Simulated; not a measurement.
A run. Input:

Input:
```yaml
crystal:
  lattice:
    - [-2.1249309637, 2.1249309637, 5.0866064848]
    - [2.1249309637, -2.1249309637, 5.0866064848]
    - [2.1249309637, 2.1249309637, -5.0866064848]
  atoms:
    - { symbol: Y, position: [0.0, 0.0, 0.0] }
    - { symbol: Si, position: [0.3874744479, 0.3874744479, 0.0] }
    - { symbol: Si, position: [0.6125255522, 0.6125255522, 0.0] }
    - { symbol: Au, position: [0.25, 0.75, 0.5] }
    - { symbol: Au, position: [0.75, 0.25, 0.5] }
kpoints:
  mp_grid: { grid: [14, 14, 14] }
hamiltonian:
  xc: r2scan
  pseudopotentials: { paw: { folder: ./paw }, kind: paw }
scf:
  occupations: { method: gaussian, width: 0.05 }
relax:
  f_tol: 0.01
  max_steps: 60
  cell: { stress_tol: 0.015 }
output: { eigenvalues: true }
```

Output (shortened):

```
Pseudopotential: Y, paw, valence charge 11
Pseudopotential: Si, paw, valence charge 4
Pseudopotential: Au, paw, valence charge 19
Functional definition: r2SCAN
Crystal: 5 atoms, lattice volume = 91.871 Å³
Basis set: ecut = 500 eV, 2323 PW (Γ), exchange–correlation on 180×180×180 points (64 copies of the dense FFT grid, shifted against one another)
Bands: 35, of which v1, the nominal top of the filled ones, is band 29 counted from 1 (28 counted from 0)
Symmetry: 16 space group operations
Space group: I4/mmm (ITA 139), of the structure as read, at distance tolerance 4.5e-5 Å
k-points: 244 of 2744
SCF iter   1: F=—  HF=-31483.297760 eV  |F-HF|=—  |Δ(HF+E_count)|=         —  Δρ=2.14e-1  dr2=1.06e2  dr2_τ=3.48e0  ethr=3.10e-3  ⟨swp⟩=6.5  Hψ=35836  notcnv=0
preconditioner: auto → Kerker (q_TF=auto, 2.520 Å⁻¹)
SCF iter   2: F=—  HF=-31470.611571 eV  |F-HF|=—  |Δ(HF+E_count)|=    1.27e1  Δρ=4.35e-2  dr2=2.13e0  dr2_τ=3.25e0  ethr=3.10e-3  ⟨swp⟩=4.0  Hψ=23827  notcnv=0  defer=326
SCF iter   3: F=—  HF=-31471.296560 eV  |F-HF|=—  |Δ(HF+E_count)|=   6.85e-1  Δρ=2.38e-2  dr2=1.04e0  dr2_τ=1.47e-2  ethr=3.10e-3  ⟨swp⟩=2.4  Hψ=14115  notcnv=0  defer=363
SCF iter   4: F=—  HF=-31471.170344 eV  |F-HF|=—  |Δ(HF+E_count)|=   1.26e-1  Δρ=5.49e-3  dr2=9.77e-2  dr2_τ=6.64e-3  ethr=1.83e-3  ⟨swp⟩=3.3  Hψ=15697  notcnv=0  defer=364
SCF iter   5: F=—  HF=-31471.159558 eV  |F-HF|=—  |Δ(HF+E_count)|=   1.08e-2  Δρ=2.05e-3  dr2=1.18e-2  dr2_τ=3.90e-4  ethr=1.71e-4  ⟨swp⟩=2.7  Hψ=11627  notcnv=0  defer=359
SCF iter   6: F=—  HF=-31471.158755 eV  |F-HF|=—  |Δ(HF+E_count)|=   8.03e-4  Δρ=6.29e-4  dr2=6.58e-4  dr2_τ=2.14e-5  ethr=2.07e-5  ⟨swp⟩=2.3  Hψ=11246  notcnv=0  defer=360
SCF iter   7: F=—  HF=-31471.158902 eV  |F-HF|=—  |Δ(HF+E_count)|=   1.47e-4  Δρ=1.68e-4  dr2=3.02e-5  dr2_τ=1.89e-6  ethr=1.15e-6  ⟨swp⟩=2.0  Hψ=12881  notcnv=0  defer=360
SCF iter   8: F=—  HF=-31471.158837 eV  |F-HF|=—  |Δ(HF+E_count)|=   6.46e-5  Δρ=4.40e-5  dr2=2.40e-6  dr2_τ=4.69e-8  ethr=5.30e-8  ⟨swp⟩=2.0  Hψ=12596  notcnv=0  defer=360
SCF iter  10: F=-31471.158839 eV  HF=-31471.158839 eV  |F-HF|=6.09e-9  |Δ(HF+E_count)|=   1.25e-7  Δρ=3.21e-6  dr2=1.20e-8  dr2_τ=2.38e-10  ethr=1.75e-10  ⟨swp⟩=11.7  Hψ=40091  notcnv=0
SCF 1 converged in 10 iterations: F = -31471.158839 eV  dr2 = 1.20e-8
relax step   1: F+E_penalty+E_count = -31471.15883898 eV  Δ(F+E_penalty+E_count) = +0.000e0 eV  max|allowed force component| = 1.222e-2 eV/Å  Δτ_max = 0.0000 Å  P = +0.018 GPa  Ω = 91.871 Å³  (10 SCF iters, dr2 threshold 1.00e-7 eV, accepted)
Crystal: 5 atoms, lattice volume = 91.901 Å³
iter 1 solved again at ethr=4.32e-8 eV; its pass at ethr=3.10e-3 eV (dr2=2.46e-5 eV) is discarded
SCF iter   1: F=—  HF=-31471.158902 eV  |F-HF|=—  |Δ(HF+E_count)|=         —  Δρ=8.27e-5  dr2=2.30e-5  dr2_τ=3.57e-5  ethr=4.32e-8  ⟨swp⟩=2.2  Hψ=39090  notcnv=0
preconditioner: auto → Kerker (q_TF=auto, 2.520 Å⁻¹)
SCF iter   2: F=—  HF=-31471.158942 eV  |F-HF|=—  |Δ(HF+E_count)|=   4.08e-5  Δρ=5.36e-5  dr2=9.24e-6  dr2_τ=1.66e-7  ethr=4.04e-8  ⟨swp⟩=2.3  Hψ=12877  notcnv=0
SCF iter   3: F=—  HF=-31471.158850 eV  |F-HF|=—  |Δ(HF+E_count)|=   9.27e-5  Δρ=1.86e-5  dr2=1.27e-6  dr2_τ=8.53e-8  ethr=1.62e-8  ⟨swp⟩=2.2  Hψ=10873  notcnv=0
SCF iter   4: F=—  HF=-31471.158850 eV  |F-HF|=—  |Δ(HF+E_count)|=   1.50e-7  Δρ=8.63e-6  dr2=5.92e-8  dr2_τ=3.13e-9  ethr=2.24e-9  ⟨swp⟩=2.1  Hψ=11760  notcnv=0
SCF iter   5: F=—  HF=-31471.158850 eV  |F-HF|=—  |Δ(HF+E_count)|=   2.64e-8  Δρ=2.21e-6  dr2=1.00e-8  dr2_τ=7.00e-10  ethr=1.64e-11  ⟨swp⟩=4.3  Hψ=28510  notcnv=0
SCF iter   6: F=-31471.158850 eV  HF=-31471.158850 eV  |F-HF|=4.51e-10  |Δ(HF+E_count)|=   1.71e-9  Δρ=6.50e-7  dr2=4.74e-10  dr2_τ=9.39e-12  ethr=1.64e-11  ⟨swp⟩=4.0  Hψ=27462  notcnv=0
SCF 2 converged in 6 iterations: F = -31471.158850 eV  dr2 = 4.74e-10
relax step   2: F+E_penalty+E_count = -31471.15884955 eV  Δ(F+E_penalty+E_count) = -1.057e-5 eV  max|allowed force component| = 5.319e-3 eV/Å  Δτ_max = 0.0008 Å  P = -0.014 GPa  Ω = 91.901 Å³  energy of the carried Pulay correction = -7.589e-6 eV  (6 SCF …
Crystal: 5 atoms, lattice volume = 91.884 Å³
iter 1 solved again at ethr=3.73e-9 eV; its pass at ethr=3.10e-3 eV (dr2=2.13e-6 eV) is discarded
SCF iter   1: F=—  HF=-31471.158852 eV  |F-HF|=—  |Δ(HF+E_count)|=         —  Δρ=4.26e-5  dr2=2.68e-6  dr2_τ=3.13e-6  ethr=3.73e-9  ⟨swp⟩=2.0  Hψ=39476  notcnv=0
preconditioner: auto → Kerker (q_TF=auto, 2.520 Å⁻¹)
SCF iter   2: F=—  HF=-31471.158855 eV  |F-HF|=—  |Δ(HF+E_count)|=   3.29e-6  Δρ=1.53e-5  dr2=2.96e-7  dr2_τ=5.42e-8  ethr=3.73e-9  ⟨swp⟩=2.0  Hψ=14466  notcnv=0
SCF iter   3: F=—  HF=-31471.158855 eV  |F-HF|=—  |Δ(HF+E_count)|=   1.73e-8  Δρ=6.96e-6  dr2=5.17e-8  dr2_τ=2.47e-9  ethr=5.19e-10  ⟨swp⟩=1.9  Hψ=9179  notcnv=0
SCF iter   4: F=—  HF=-31471.158855 eV  |F-HF|=—  |Δ(HF+E_count)|=   1.20e-9  Δρ=1.44e-6  dr2=1.64e-9  dr2_τ=1.14e-10  ethr=9.07e-11  ⟨swp⟩=2.1  Hψ=12613  notcnv=0
SCF iter   5: F=-31471.158855 eV  HF=-31471.158855 eV  |F-HF|=4.37e-11  |Δ(HF+E_count)|=  4.98e-10  Δρ=3.87e-7  dr2=1.79e-10  dr2_τ=1.56e-11  ethr=1.11e-12  ⟨swp⟩=4.7  Hψ=28096  notcnv=0
SCF 3 converged in 5 iterations: F = -31471.158855 eV  dr2 = 1.79e-10
relax step   3: F+E_penalty+E_count = -31471.15885499 eV  Δ(F+E_penalty+E_count) = -5.445e-6 eV  max|allowed force component| = 1.409e-3 eV/Å  Δτ_max = 0.0003 Å  P = +0.013 GPa  Ω = 91.884 Å³  energy of the carried Pulay correction = -3.327e-6 eV  (5 SCF …
Crystal: 5 atoms, lattice volume = 91.884 Å³
iter 1 solved again at ethr=2.79e-7 eV; its pass at ethr=3.10e-3 eV (dr2=1.59e-4 eV) is discarded
SCF iter   1: F=—  HF=-31471.158072 eV  |F-HF|=—  |Δ(HF+E_count)|=         —  Δρ=2.94e-4  dr2=1.43e-6  dr2_τ=3.26e-9  ethr=2.79e-7  ⟨swp⟩=3.0  Hψ=56577  notcnv=0
preconditioner: auto → Kerker (q_TF=auto, 2.520 Å⁻¹)
SCF iter   2: F=—  HF=-31471.158612 eV  |F-HF|=—  |Δ(HF+E_count)|=   5.40e-4  Δρ=1.49e-4  dr2=3.52e-7  dr2_τ=4.99e-6  ethr=2.51e-9  ⟨swp⟩=2.0  Hψ=13303  notcnv=0
SCF iter   3: F=—  HF=-31471.158858 eV  |F-HF|=—  |Δ(HF+E_count)|=   2.46e-4  Δρ=3.88e-6  dr2=1.50e-9  dr2_τ=3.48e-9  ethr=6.18e-10  ⟨swp⟩=2.1  Hψ=13590  notcnv=0
SCF iter   4: F=—  HF=-31471.158858 eV  |F-HF|=—  |Δ(HF+E_count)|=   1.62e-7  Δρ=8.84e-7  dr2=6.42e-10  dr2_τ=2.24e-11  ethr=2.63e-12  ⟨swp⟩=2.4  Hψ=13668  notcnv=0
SCF iter   5: F=—  HF=-31471.158858 eV  |F-HF|=—  |Δ(HF+E_count)|=   3.69e-9  Δρ=2.55e-7  dr2=8.50e-11  dr2_τ=8.75e-12  ethr=1.13e-12  ⟨swp⟩=2.3  Hψ=13638  notcnv=0
SCF iter   6: F=—  HF=-31471.158858 eV  |F-HF|=—  |Δ(HF+E_count)|=  1.31e-10  Δρ=8.54e-8  dr2=1.11e-11  dr2_τ=1.85e-12  ethr=1.00e-12  ⟨swp⟩=1.6  Hψ=8753  notcnv=0
SCF iter   7: F=-31471.158858 eV  HF=-31471.158858 eV  |F-HF|=1.09e-11  |Δ(HF+E_count)|=  7.28e-12  Δρ=2.56e-8  dr2=1.09e-12  dr2_τ=8.64e-14  ethr=1.00e-12  ⟨swp⟩=5.0  Hψ=32470  notcnv=0
SCF 4 converged in 7 iterations: F = -31471.158858 eV  dr2 = 1.09e-12
relax step   4: F+E_penalty+E_count = -31471.15885791 eV  Δ(F+E_penalty+E_count) = -2.911e-6 eV  max|allowed force component| = 1.410e-3 eV/Å  Δτ_max = 0.0000 Å  P = +0.013 GPa  Ω = 91.884 Å³  stress off target by 1.36e-2 GPa  SCF on the basis re-selected at …
basis re-selected at this cell: Δ(F+E_penalty+E_count) = -2.911e-6 eV, ΔP = +0.000 GPa vs the last step
the relaxation is at rest under the 16 symmetry operations that the run kept from its start: a minimum is not shown …
SCF converged after 7 iterations
Free energy (F): -31471.158858 eV
Harris-Foulkes:  -31471.158858 eV  (|F-HF|=1.09e-11)
Internal energy: -31471.157119 eV  (E = F + TS)
E sigma→0 (E₀):  -31471.157988 eV
Entropy (-TS):   -0.001739 eV (-0.348 meV/atom)
Fermi energy:    14.969722 eV
--- Per-component energies (eV) ---
  E_band       = -726.404162
  E_kinetic    = 1554.446521
  E_local      = -5902.734796  (includes V_loc(G=0)·N_el)
  E_nonlocal   = 262.796373
  E_hartree    = 2538.179731
  E_xc         = -694.445156
  E_vxc        = -920.775098  (∫ρ·V_xc dr)
  E_paw        = -23376.265433  (= ΣΔE_a)
  E_vpaw       = -854.473499  (= ΣTr[D̂ρ^β])
  E_aug_tail   = 0.000080  (compensation charges beyond the density's cutoff)
  E_vtau       = 57.976852  (kinetic-family band-sum trace: ∫τ·v_τ [+ j·A + Jᵃ·Aᵃ] dr)
  E_ewald      = -5852.474724
  E_core_change = -0.659715  (= ΣΔE_core)
  E_smearing   = -0.001739  (= −TS)
  E_closure    = 0.000000  (closes the sum)
  Σ components = -31471.158858   (vs F -31471.158858, Δ=0.00e0)
  [band-id]    e_kinetic+e_local+e_nonlocal+2·e_hartree+e_vxc+e_vpaw+e_augmentation_tail+e_vtau = -726.404105   (vs E_band -726.404162, Δ=5.71e-5)
--- Forces (eV/Å), atoms counted from 1 ---
  atom   1  Y      0.00000000     0.00000000     0.00000000
  atom   2  Si     0.00000000     0.00000000     0.00141049
  atom   3  Si     0.00000000     0.00000000    -0.00141049
  atom   4  Au     0.00000000     0.00000000     0.00000000
  atom   5  Au     0.00000000     0.00000000     0.00000000
  max |Σ_I F_I| component: 1.73e-17 eV/Å
--- Stress (GPa, compression-positive) ---
        0.013598       0.000000       0.000000
        0.000000       0.013598       0.000000
        0.000000       0.000000       0.012748
  P = ⅓ Tr σ = 0.0133 GPa (0.133 kbar)
--- Band table (eV; the first three rows and the last of 244) ---
  k-point 0: bands = ["-94.2113", "-94.2065", "-44.9906", "-44.9906", "-44.9595", "-44.9454", "-44.9194", "-44.9194", "-30.0044", "-9.3521", "-9.2965", "-9.2965", "2.4795", "5.5615", "6.8400", "7.6740", "7.8269", "7.8269", "9.5116", "9.5116", "9.6861", …
  k-point 1: bands = ["-94.2112", "-94.2067", "-44.9910", "-44.9868", "-44.9591", "-44.9457", "-44.9233", "-44.9190", "-30.0042", "-9.3516", "-9.3001", "-9.2991", "2.5670", "5.5982", "6.9097", "7.6579", "7.8451", "7.8848", "9.2527", "9.4988", "9.6551", …
  k-point 2: bands = ["-94.2108", "-94.2070", "-44.9920", "-44.9760", "-44.9582", "-44.9467", "-44.9343", "-44.9182", "-30.0035", "-9.3500", "-9.3098", "-9.3064", "2.8161", "5.6989", "7.0485", "7.6070", "7.9800", "8.0532", "8.8740", "9.3691", "9.6063", …
  k-point 243: bands = ["-94.2113", "-94.2065", "-44.9906", "-44.9906", "-44.9596", "-44.9454", "-44.9194", "-44.9194", "-30.0041", "-9.3643", "-9.2953", "-9.2953", "3.7150", "3.8505", "7.0999", "7.6942", "7.8402", "7.8402", "8.5867", "9.2628", "9.3864", …
--- Relaxed structure (3 steps of the walk, 3 accepted, 1 SCFs on fresh bases) ---
  F+E_penalty+E_count = -31471.15885791 eV   max|allowed force component| = 1.410e-3 eV/Å   (the final SCF, on the basis selected at the relaxed cell)
  cell:  # Å, volume = 91.8841 Å³
    - [-2.12570614698246, 2.12570614698246, 5.083630603537976]
    - [2.12570614698246, -2.12570614698246, 5.083630603537976]
    - [2.12570614698246, 2.12570614698246, -5.083630603537976]
  atoms:
    - { symbol: Y, position: [0.0, 0.0, 0.0] }
    - { symbol: Si, position: [0.38736507030945405, 0.38736507030945405, 0.0] }
    - { symbol: Si, position: [0.6126349296905458, 0.6126349296905458, 0.0] }
    - { symbol: Au, position: [0.2499999999999999, 0.7499999999999998, 0.49999999999999994] }
    - { symbol: Au, position: [0.7499999999999998, 0.2499999999999999, 0.49999999999999994] }
```

Cost: about 4 core-minutes (a rough figure) on shared cores.

The workflow started from a Materials Project entry (that database holds measured and hypothetical structures alike); the Crystallography Open Database copy checked does not list it. Its standing as an ambient phase is unchecked. Symmetry was held in the r²SCAN relaxation; its stability against distortions is not shown here. The run is not spin-polarised. Scalar-relativistic: spin–orbit coupling is off unless named, which matters more the heavier the elements.

Potentials: the earlier of the program's two PAW sets. The files were generated under PBE; for other functionals the program regenerates the frozen cores, and for LDA and PBEsol the local potential too.

The program is a plane-wave DFT code.
